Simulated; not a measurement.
# A decomposition energy, worked out: Sr2NbO2

Computed with DFT PBE, scalar-relativistic, plane waves, PAW. Settings: cutoff 420 eV, Γ-centred meshes spaced at most about 0.3 Å⁻¹, and about 0.25 Å⁻¹ or finer for metals (2π included), Gaussian smearing. No spin polarisation.

The zero of energy is the elements' standard structures at the same level (O₂ as a molecule); no fitted shifts are applied.

These are static total energies at zero pressure. In Sr2NbO2 Cmmm an odd number of electrons in the primitive cell allows no gap without spin; a larger cell or a magnetic state could open one. A magnetic state wasn't ruled out in cells without spin, among them Sr2NbO2 Cmmm.

A trial structure of Sr2NbO2 (reached from: Lu2InNi2 type (Cmmm); relaxed: space group Cmmm (No. 65), a = 3.442 Å, b = 19.033 Å, c = 3.437 Å) has a formation energy of -1.740 eV/atom. At its composition the lowest mixture among the elements and 22 reference phases computed alike (known compounds that weren't computed, and may change it: Sr5Nb5O16) consists of these:

```json
{"phase": "Nb (solid)", "source": "element", "ΔE_f (eV/atom)": "0.000"}
{"phase": "SrO (Fm-3m)", "source": "COD", "ΔE_f (eV/atom)": "-2.719"}
```

Question: Write the balanced decomposition and find its energy per atom, per formula unit and per mole of formula units.

Answer: Balancing Sr, Nb and O gives Sr2NbO2 → Nb + 2 SrO. The left side holds 5 atoms, and the products take 1/5 (Nb) and 4/5 (SrO) of them. The mixture therefore lies at 1/5 × (0.000) + 4/5 × (-2.719) = -2.175 eV/atom. The reaction energy is -2.175 − (-1.740) = -0.435 eV/atom. Times 5 atoms that is -2.175 eV per Sr2NbO2, and times 96.485 it is -210 kJ per mole of Sr2NbO2. Decomposition is downhill, so the trial structure is unstable against this mixture.
